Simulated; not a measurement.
# Structure relaxation, GeS

The start is a generated cell, GeS placed in the GeS structure type. A full variable-cell relaxation at zero pressure is run with PBEsol (plane waves to 420 eV, PAW, scalar-relativistic). The first steps use a coarse 3×6×6 k-mesh.

Input geometry:
```yaml
crystal:
  lattice:
    - [10.47000, 0.00000, 0.00000]
    - [0.00000, 3.64000, 0.00000]
    - [0.00000, 0.00000, 4.30000]
  atoms:
    - { symbol: Ge, position: [0.12210, 0.25000, 0.12770] }
    - { symbol: Ge, position: [0.37790, 0.75000, 0.62770] }
    - { symbol: Ge, position: [0.87790, 0.75000, 0.87230] }
    - { symbol: Ge, position: [0.62210, 0.25000, 0.37230] }
    - { symbol: S, position: [0.84950, 0.25000, 0.50230] }
    - { symbol: S, position: [0.65050, 0.75000, 0.00230] }
    - { symbol: S, position: [0.15050, 0.75000, 0.49770] }
    - { symbol: S, position: [0.34950, 0.25000, 0.99770] }
```

| Item | Value |
|---|---|
| Outcome | The space group stays Pnma (No. 62) (the run could not lower it); the end is AFLOW prototype AB_oP8_62_c_c (B29, as in SnS), with 8 atoms in the primitive cell |
| Energy released | under 0.01 eV/atom |
| Volume change | -4.5 %, from 20.48 to 19.57 Å³/atom |
| Shortest distances (start → end) | The closest pairs of elements (up to four, under 3.6 Å), start → end: Ge–S 2.44 → 2.45 Å; Ge–Ge 3.32 → 3.22 Å; S–S 3.50 → 3.48 Å |
| Band gap at the end | 0.84 eV, indirect (valence top at 67 % of the way from Γ to Z, conduction bottom at Γ) (no spin-orbit coupling) |
| Optimiser moves | 10 |

It ends as:

Space group Pnma (No. 62); a = 10.2938 Å, b = 3.6627 Å, c = 4.1529 Å, α = 90.00°, β = 90.00°, γ = 90.00°

| atom | site | symmetry | x | y | z |
|---|---|---|---|---|---|
| Ge | 4c | .m. | 0.1193 | 0.2500 | 0.1204 |
| S | 4c | .m. | 0.3522 | 0.2500 | 0.0051 |

Final values are on a 4×9×8 k-mesh of the relaxed cell. No spin polarisation in the result.

The run could not lose the symmetry of its start; a randomly shaken copy of 8 atoms returns to this structure.
